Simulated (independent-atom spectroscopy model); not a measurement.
**X-ray reflectivity of MoS₂ / IrO₂ / Si**

Model calculation of the specular X-ray reflectivity by Parratt recursion with Névot-Croce roughness and Henke factors; no beam divergence or background; θ is the grazing angle of incidence, not 2θ. Photon energy 8047.8 eV; layers from the top.

```
layer  density (g/cm³)  thickness (nm)  roughness of its top (nm)
 MoS₂             4.66            17.8                       0.36
 IrO₂            11.07            6.62                       0.48
   Si             2.33       substrate                       0.44
```

(θ (°), log₁₀ R): (0.090, -0.01), (0.130, -0.02), (0.170, -0.03), (0.210, -0.04), (0.250, -0.06), (0.290, -0.11), (0.330, -0.36), (0.370, -0.84), (0.410, -0.44), (0.450, -0.67), (0.490, -1.23), (0.530, -1.10), (0.570, -1.07), (0.610, -1.44), (0.650, -2.38), (0.690, -2.37), (0.730, -2.19), (0.770, -2.65), (0.810, -3.09), (0.850, -2.52), (0.890, -2.53), (0.930, -3.11), (0.970, -3.11), (1.010, -2.53), (1.050, -2.43), (1.090, -2.68), (1.130, -3.31), (1.170, -3.31), (1.210, -2.96), (1.250, -3.02), (1.290, -3.52), (1.330, -5.30), (1.370, -3.93), (1.410, -3.82), (1.450, -4.55), (1.490, -4.40), (1.530, -3.65), (1.570, -3.53), (1.610, -3.81), (1.650, -4.51), (1.690, -4.04), (1.730, -3.69), (1.770, -3.71), (1.810, -4.12), (1.850, -5.21), (1.890, -4.57), (1.930, -4.26), (1.970, -4.46), (2.010, -5.21), (2.050, -5.07)

The reflectivity stays below one half from 0.33° on. Away from its ends the grid shows 11 minima deeper than 0.02 in log₁₀ R, and log₁₀ R is -5.1 at 2.05°.
